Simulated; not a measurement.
Unnamed-code input:

Unnamed-code input:
```yaml
crystal:
  lattice:
    - [3.2280198097, 0.0, 0.0]
    - [-1.6140099049, 2.7955471591, 0.0]
    - [0.0, 0.0, 12.1434950831]
  atoms:
    - { symbol: Ge, position: [0.3333333333, 0.6666666667, 0.75] }
    - { symbol: Ge, position: [0.6666666667, 0.3333333333, 0.25] }
    - { symbol: Ta, position: [0.3333333333, 0.6666666667, 0.0921117972] }
    - { symbol: Ta, position: [0.6666666667, 0.3333333333, 0.5921117972] }
    - { symbol: Ta, position: [0.6666666667, 0.3333333333, 0.9078882028] }
    - { symbol: Ta, position: [0.3333333333, 0.6666666667, 0.4078882028] }
    - { symbol: N, position: [0.0, 0.0, 0.0] }
    - { symbol: N, position: [0.0, 0.0, 0.5] }
kpoints:
  mp_grid: { grid: [15, 15, 4] }
basis: { xc_grid: 2 }
hamiltonian:
  xc: pbesol
  pseudopotentials: { paw: { folder: ./paw }, kind: paw }
scf:
  occupations: { method: gaussian, width: 0.05 }
relax:
  f_tol: 0.002
  max_steps: 60
  cell: { stress_tol: 0.015 }
output: { eigenvalues: true }
```

Output (shortened):

```
Relaxation: its limit of steps is 60 (relax.max_steps)
Pseudopotentials: kind: paw
Pseudopotential: Ge, paw, valence charge 14
Pseudopotential: Ta, paw, valence charge 13
Pseudopotential: N, paw, valence charge 5
Functional definition: PBEsol
Crystal: 8 atoms, lattice volume = 109.584 Å³
Basis set: ecut = 420 eV, 2153 PW (Γ), exchange–correlation on 48×48×180 points (8 copies of the dense FFT grid, shifted against one another)
Bands: 54, of which v1, the nominal top of the filled ones, is band 45 counted from 1 (44 counted from 0)
Symmetry: 24 space group operations
Space group: P63/mmc (ITA 194), of the structure as read, at distance tolerance 4.8e-5 Å
k-points: 81 of 900
PAW frozen core: Ge, regenerated for the run's functional, and the local potential with it
PAW frozen core: Ta, regenerated for the run's functional, and the local potential with it
PAW frozen core: N, regenerated for the run's functional, and the local potential with it
Initial density: superposition of atomic densities (chi_scale 0.1, normalization cell, long waves kept (reshape's long-wave potential 0.11 eV rms))
Initial wavefunctions: pseudopotential atomic-orbital guess
Eigensolver: davidson
Functional: x = pbesol(κ = 0.804, μ = 0.12345679012345678), c = pbesol(β = 0.046)
all-band conjugate gradients solve this SCF's bands
SCF 1 converged in 9 iterations: F = -48498.920080 eV  dr2 = 1.37e-8
relax step   1: F+E_penalty+E_count = -48498.92007962 eV  Δ(F+E_penalty+E_count) = +0.000e0 eV  max|allowed force component| = 1.307e-1 eV/Å  Δτ_max = 0.0000 Å  P = -0.073 GPa  Ω = 109.584 Å³  (9 SCF iters, dr2 threshold 1.00e-7 eV, accepted)
density extrapolation: transplant  |δρ|_rms = 3.320e-2 e/Å³  SAD shift = 1.413e-2 e/Å³
Crystal: 8 atoms, lattice volume = 109.819 Å³
Initial density: handed on by an earlier stage of this run
Initial wavefunctions: those handed on with the density
SCF 2 converged in 6 iterations: F = -48498.921162 eV  dr2 = 3.75e-7
relax step   2: F+E_penalty+E_count = -48498.92116215 eV  Δ(F+E_penalty+E_count) = -1.083e-3 eV  max|allowed force component| = 5.236e-2 eV/Å  Δτ_max = 0.0086 Å  P = -0.219 GPa  Ω = 109.819 Å³  energy of the carried Pulay correction = -2.012e-4 eV  (6 SCF …
density extrapolation: transplant  |δρ|_rms = 3.308e-2 e/Å³  SAD shift = 5.073e-3 e/Å³
Crystal: 8 atoms, lattice volume = 109.617 Å³
SCF 3 converged in 5 iterations: F = -48498.921749 eV  dr2 = 1.67e-7
relax step   3: F+E_penalty+E_count = -48498.92174897 eV  Δ(F+E_penalty+E_count) = -5.868e-4 eV  max|allowed force component| = 3.517e-3 eV/Å  Δτ_max = 0.0026 Å  P = +0.097 GPa  Ω = 109.617 Å³  energy of the carried Pulay correction = -2.806e-5 eV  (5 SCF …
density extrapolation: transplant  |δρ|_rms = 3.310e-2 e/Å³  SAD shift = 7.519e-4 e/Å³
Crystal: 8 atoms, lattice volume = 109.667 Å³
SCF 4 converged in 5 iterations: F = -48498.921721 eV  dr2 = 4.90e-9
relax step   4: F+E_penalty+E_count = -48498.92172120 eV  Δ(F+E_penalty+E_count) = +2.777e-5 eV  max|allowed force component| = 2.365e-3 eV/Å  Δτ_max = 0.0001 Å  P = -0.019 GPa  Ω = 109.667 Å³  energy of the carried Pulay correction = -7.130e-5 eV  (5 SCF …
density extrapolation: transplant  |δρ|_rms = 3.310e-2 e/Å³  SAD shift = 1.524e-4 e/Å³
Crystal: 8 atoms, lattice volume = 109.660 Å³
SCF 5 converged in 5 iterations: F = -48498.921728 eV  dr2 = 1.99e-10
relax step   5: F+E_penalty+E_count = -48498.92172788 eV  Δ(F+E_penalty+E_count) = -6.679e-6 eV  max|allowed force component| = 2.615e-5 eV/Å  Δτ_max = 0.0001 Å  P = +0.000 GPa  Ω = 109.660 Å³  energy of the carried Pulay correction = -6.541e-5 eV  (5 SCF …
Crystal: 8 atoms, lattice volume = 109.660 Å³
Initial wavefunctions: pseudopotential atomic-orbital guess (no wavefunctions were taken with the density)
SCF 6 converged in 5 iterations: F = -48498.921802 eV  dr2 = 2.19e-12
relax step   6: F+E_penalty+E_count = -48498.92180168 eV  Δ(F+E_penalty+E_count) = -7.380e-5 eV  max|allowed force component| = 1.066e-5 eV/Å  Δτ_max = 0.0000 Å  P = +0.001 GPa  Ω = 109.660 Å³  stress off target by 1.51e-3 GPa  SCF on the basis re-selected at …
SCF converged after 5 iterations
Stability not checked: this state was not tested for a lower state beside it, because too few of the mixer's solves of this state at the end of the SCF gave a …
Free energy (F): -48498.921802 eV
Harris-Foulkes:  -48498.921802 eV  (|F-HF|=1.46e-11)
Internal energy: -48498.918441 eV  (E = F + TS)
E sigma→0 (E₀):  -48498.920121 eV
Entropy (-TS):   -0.003361 eV (-0.420 meV/atom)
Fermi energy:    18.523010 eV
--- Per-component energies (eV) ---
  E_band       = -457.909472
  E_kinetic    = 2030.317375
  E_local      = -5943.311859  (includes V_loc(G=0)·N_el)
  E_nonlocal   = 474.345212
  E_hartree    = 2624.162837
  E_xc         = -1542.112854
  E_vxc        = -1223.389923  (∫ρ·V_xc dr)
  E_paw        = -36916.992878  (= ΣΔE_a)
  E_vpaw       = -1044.197934  (= ΣTr[D̂ρ^β])
  E_aug_tail   = 0.001975  (compensation charges beyond the density's cutoff)
  E_ewald      = -9228.075174
  E_core_change = 2.746924  (= ΣΔE_core)
  E_smearing   = -0.003361  (= −TS)
  E_closure    = 0.000000  (closes the sum)
  Σ components = -48498.921802   (vs F -48498.921802, Δ=0.00e0)
--- Forces (eV/Å), atoms counted from 1 ---
  atom   1  Ge     0.00000000     0.00000000     0.00000000
  atom   2  Ge     0.00000000     0.00000000     0.00000000
  atom   3  Ta     0.00000000     0.00000000    -0.00001066
  atom   4  Ta     0.00000000     0.00000000    -0.00001066
  atom   5  Ta     0.00000000     0.00000000     0.00001066
  atom   6  Ta     0.00000000     0.00000000     0.00001066
  atom   7  N      0.00000000     0.00000000     0.00000000
  atom   8  N      0.00000000     0.00000000     0.00000000
  max |Σ_I F_I| component: 4.63e-17 eV/Å
--- Stress (GPa, compression-positive) ---
        0.000542       0.000000       0.000000
        0.000000       0.000542       0.000000
        0.000000       0.000000       0.001510
  P = ⅓ Tr σ = 0.0009 GPa (0.009 kbar)
  The stress holds the Pulay correction. Without it, at fixed plane waves, as pw.x and ABINIT print it: P = -0.1364 GPa
  The stress includes an estimate of the error left by incomplete SCF convergence (largest component  0.0000 GPa; it does not cover the PAW one-centre terms).
--- Band table (eV; the first three rows and the last of 81) ---
  k-point 0: bands = ["-50.1291", "-50.1287", "-50.0607", "-50.0602", "-17.0978", "-17.0714", "-16.5587", "-16.5587", "-16.5575", "-16.5575", "-16.4398", "-16.4398", "-16.4386", "-16.4386", "-16.4157", "-16.3853", "-5.9706", "-5.9706", "-5.9705", "-5.9705", …
  k-point 1: bands = ["-50.1291", "-50.1288", "-50.0606", "-50.0603", "-17.0941", "-17.0755", "-16.5585", "-16.5585", "-16.5577", "-16.5577", "-16.4396", "-16.4396", "-16.4388", "-16.4388", "-16.4111", "-16.3896", "-5.9706", "-5.9706", "-5.9706", "-5.9706", …
  k-point 2: bands = ["-50.1289", "-50.1289", "-50.0604", "-50.0604", "-17.0849", "-17.0849", "-16.5581", "-16.5581", "-16.5581", "-16.5581", "-16.4392", "-16.4392", "-16.4392", "-16.4392", "-16.4002", "-16.4002", "-5.9706", "-5.9706", "-5.9706", "-5.9706", …
  k-point 80: bands = ["-50.0689", "-50.0689", "-50.0686", "-50.0686", "-17.0077", "-17.0077", "-16.9630", "-16.9630", "-16.9594", "-16.9594", "-16.6648", "-16.6648", "-16.4850", "-16.4850", "-16.4738", "-16.4738", "-5.9511", "-5.9511", "-5.9466", "-5.9466", …
  band table: 54 of 54 bands, residual norms ≤ 1.0e-3 eV
--- Relaxed structure (5 steps of the walk, 5 accepted, 1 SCFs on fresh bases) ---
  F+E_penalty+E_count = -48498.92180168 eV   max|allowed force component| = 1.066e-5 eV/Å   (the final SCF, on the basis selected at the relaxed cell)
to start a new deck from the relaxed geometry:
  cell:  # Å, volume = 109.6601 Å³
    - [3.2261097564421095, 2.885053401939029e-11, 0.0]
    - [-1.61305487824604, 2.7938930044612698, 0.0]
    - [0.0, -2.8964820412838155e-19, 12.166334031294038]
  atoms:
    - { symbol: Ge, position: [0.3333333333333333, 0.6666666666666666, 0.7499999999999999] }
    - { symbol: Ge, position: [0.6666666666666667, 0.3333333333333333, 0.25] }
    - { symbol: Ta, position: [0.3333333333333333, 0.6666666666666666, 0.09161933231923056] }
    - { symbol: Ta, position: [0.6666666666666667, 0.3333333333333333, 0.5916193323192305] }
    - { symbol: Ta, position: [0.6666666666666667, 0.3333333333333333, 0.9083806676807694] }
    - { symbol: Ta, position: [0.3333333333333333, 0.6666666666666666, 0.40838066768076947] }
    - { symbol: N, position: [0.0, 0.0, 0.0] }
    - { symbol: N, position: [0.0, 0.0, 0.5] }
```

Cost: very roughly 4 core-minutes on shared cores.

Space group P6_3/mmc. The start of the workflow was typed in or built on a structure type; neither database checked (COD, Materials Project) lists it. Its standing as an ambient phase is unchecked. Symmetry was held in the PBEsol relaxation; whether a distortion lowers the energy is not shown. The run is not spin-polarised. Spin–orbit coupling is left out wherever it is not named.

Potentials: the earlier of the program's two PAW sets. The files were generated under PBE; for other functionals the program regenerates the frozen cores, and for LDA and PBEsol the local potential too.

The unnamed code is a plane-wave DFT program.
